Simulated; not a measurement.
Question: Each is relaxed and computed with r²SCAN in a plane-wave PAW code. Which is the only metal?
(A) SiC, zinc blende
(B) HfC, CsCl type
(C) HfO2, P2_1/c (Hf on 4e, O on 4e, O on 4e)
(D) MgO, CsCl type

Answer: B, HfC, CsCl type. HfC: metal; MgO: gap 3.49 eV (indirect); HfO2: gap 4.60 eV (indirect); SiC: gap 1.71 eV (indirect). Constructed cells (a structure type filled with these elements, in neither database checked): HfC, CsCl type. Not the usual ambient phase: HfC, CsCl type; MgO, CsCl type. Unstable at this level: HfC, CsCl type; MgO, CsCl type. All cells were relaxed under the symmetry of their starts (and spin orders); stability against distortions was not tested throughout. Rows with no word on spin ran without spin polarisation. Spin–orbit coupling is left out wherever it is not named.

Potentials: the earlier of the program's two PAW sets. The files were generated under PBE; for other functionals the program regenerates the frozen cores, and for LDA and PBEsol the local potential too.
